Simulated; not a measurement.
Relaxed candidate structures of Hf:

A. P4₂/mmc (No. 131), tP4; a = b = 6.660 Å, c = 3.008 Å, α = β = γ = 90.00°; Hf 4j (0.266, 0.000, 0.000)

B. Fddd, origin choice 1 (No. 70), oF8, AFLOW prototype A_oF8_70_a; a = 3.1292 Å, b = 5.5278 Å, c = 10.2799 Å, α = β = γ = 90.00°; Hf 8a (0.000, 0.000, 0.000)

C. P6/mmm (No. 191), hP3; a = b = 4.973 Å, c = 3.090 Å, α = β = 90.00°, γ = 120.00°; Hf 1a (0.000, 0.000, 0.000); Hf 2d (0.333, 0.667, 0.500)

Problem. Order them by energy per atom (lowest first) at the level r2SCAN (plane waves to 500 eV, PAW, scalar-relativistic).

Solution. C (reference), B (+0.16 eV/atom), A (+1.29 eV/atom)

The lowest structure calculated, P6₃/mmc, hP2, hcp (Mg type), is not among these; it lies 0.03 eV/atom below the lowest of them. Each run could gain symmetry but not lose that of its start, so entries can be saddle points. All of these are generated cells (placed on structure types, drawn at random, substituted or restacked) that were not matched to a known phase here. Energies are at zero temperature and pressure, without zero-point motion. No spin polarisation in the result.
